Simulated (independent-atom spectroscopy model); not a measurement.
Calculated by the mixture rule from the Elam, Ravel and Sieber tables (narrow beam). Densities come from database cells, mostly DFT-relaxed, and some compounds are hypothetical. Photon energy 150 keV.

**Question.** Which material comes closest to a target of 0.29 for μ/ρ (cm²/g)?
A. YMgAu (7.6 g/cm³)
B. NaCa₃MgFeSi₄O₁₄ (2.921 g/cm³)
C. PrCu₅Sn (8.455 g/cm³)
D. Zr₂Se₃S₃ (4.43 g/cm³)
E. BaIn₃Pt (8.274 g/cm³)

**Answer.** D. The values are NaCa₃MgFeSi₄O₁₄ 0.1506; Zr₂Se₃S₃ 0.2864; PrCu₅Sn 0.4714; BaIn₃Pt 0.9751; YMgAu 1.295.
